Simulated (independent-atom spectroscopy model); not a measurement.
Angle-resolved photoemission from 3 nm TiO₂ on SiC

Calculated: angle-resolved photoelectron peak ratio of a uniform film on a substrate, with effective attenuation lengths from TPP-2M inelastic mean free paths (nominal band gaps) corrected for elastic scattering by the single-scattering albedo, Dirac-Hartree-Slater cross sections, magic-angle geometry in the dipole approximation. Angles are from the surface normal. Film TiO₂ (3.89 g/cm³) on SiC (3.21 g/cm³), photon energy 1486.7 eV, peaks O 1s (film) and C 1s (substrate).

Attenuation lengths: 1.79 nm for the film peak in the film, 2.18 nm for the substrate peak in the film and 2.32 nm in the substrate.

The ratio is R = R∞·[1 − exp(−d/(L_f cos θ))]/exp(−d/(L_s cos θ)), with L_f and L_s the first two lengths and R∞ = 2.756 the ratio of the bulk signals, which holds the third.

```csv
emission angle (°),film/substrate ratio
0,8.88
10,9.12
20,9.93
30,11.6
40,14.8
45,17.5
50,21.7
55,28.7
```
